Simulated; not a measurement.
Given:

CdAs2:
```xyz
6
Lattice="-4.0699 4.0699 2.3784 4.0699 -4.0699 2.3784 4.0699 4.0699 -2.3784" Properties=species:S:1:pos:R:3 pbc="T T T"
Cd     0.0000     4.0699     1.1892
Cd     0.0000     0.0000     0.0000
As     3.5657     2.0350     0.5946
As     2.0350     3.5657    -0.5946
As     0.5042     2.0350     2.9730
As     2.0350     0.5042     1.7838
```

This is the PBE-relaxed structure.

Problem. All from the unnamed program at the PBE level (PAW), unless another level is named. Estimate the formation energy from the elements (no fitted shifts).

Solution. -0.089 eV/atom.

Problem. And the smallest direct gap on the standard path?

Solution. 0.79 eV.

Problem. Predict the band gap.

Solution. 0.12 eV (indirect).

Problem. And the valence-band maximum?

Solution. at M.

Problem. Predict the conduction-band minimum.

Solution. on the Γ–Z line, 98 % of the way from Γ (2 equivalent valleys).

Space group I4_122. The first step of the workflow began from a Materials Project structure, measured or hypothetical; the Crystallography Open Database copy checked does not list it. Its standing as an ambient phase is unchecked. The cell was relaxed with PBE under the symmetry of its start; whether a distortion lowers the energy is not shown. The references are the lowest solids computed at this level, not always the standard phases. Spin–orbit coupling is left out wherever it is not named.

Potentials: the later of the program's two PAW sets.
